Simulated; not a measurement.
CsI:
Space group Pm-3m (No. 221); a = b = c = 4.666 Å, α = β = γ = 90.00°

```
atom  site  symmetry       x       y       z
----  ----  --------  ------  ------  ------
Cs      1a      m-3m  0.0000  0.0000  0.0000
I       1b      m-3m  0.5000  0.5000  0.5000
```

A property workflow with DFT-PBE with PAW potentials, all on one shared machine, so costs are rough. They are CPU times relative to one bare SCF run on the 6×6×6 mesh.

| step | k-mesh, cutoff | relative cost |
|---|---|---|
| first relaxation (coarse mesh) | 5×5×5, 420 eV | 2 |
| final relaxation | 6×6×6, 420 eV | 5 |
| SCF, bands and DOS | 6×6×6 (DOS: 9×9×9), 420 eV | ___ |
| effective masses | 6×6×6, 420 eV | ___ |
| six volumes for the equation of state | 6×6×6, 420 eV | 6 |

**Question.** Estimate the withheld costs.

**Answer.** 
- effective masses, relative cost: 2
- SCF, bands and DOS, relative cost: 8

Symmetry was held in the PBE relaxation. Scalar-relativistic: spin–orbit coupling is off unless named, which matters more the heavier the elements.

Potentials: the later of the program's two PAW sets.
